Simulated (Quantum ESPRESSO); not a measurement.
```xyz
6
Lattice="3.7259 0.0000 0.0000 0.0000 3.7259 0.0000 0.0000 0.0000 8.7463" Properties=species:S:1:pos:R:3 pbc="T T T"
Lu     0.0000     1.8629     3.2890
Lu     1.8629     0.0000     5.4573
Br     1.8629     0.0000     1.6306
Br     0.0000     1.8629     7.1157
O      0.0000     0.0000     4.3732
O      1.8629     1.8629     4.3732
```
The cell comes from the Materials Project (a computed structure). It is LuBrO in P4/nmm; whether this form has been observed was not checked. Stability against distortions was not tested. Forces on the atoms reach 2.02 eV/Å at this level. The layers lie 3.3 Å apart; this gap hangs on dispersion, and neither it nor the stacking was checked against the measured crystal. The run has no spin polarisation.

With PBE (a modified build of Quantum ESPRESSO; gradients by PAW reconstruction on its ground state; JTH PAW datasets, 22.5 Ha):

| quantity | PBE |
|---|---|
| Vzz Lu (a.u.) | 2.204 |
| Vzz Br (a.u.) | -0.824 |

Cores are frozen. Against all-electron runs on small test molecules, this scheme's |Vzz| missed by −5 % on Br, −2 to +6 % on O. Lu had no test against all-electron runs. Spin–orbit coupling is left out, a limit on Lu.

### Question
What does the LDA, on its own JTH datasets and the same geometry, give?

### Answer
| quantity | LDA | LDA − PBE |
|---|---|---|
| Vzz Lu (a.u.) | 2.234 | +0.030 |
| Vzz Br (a.u.) | -0.847 | -0.023 |
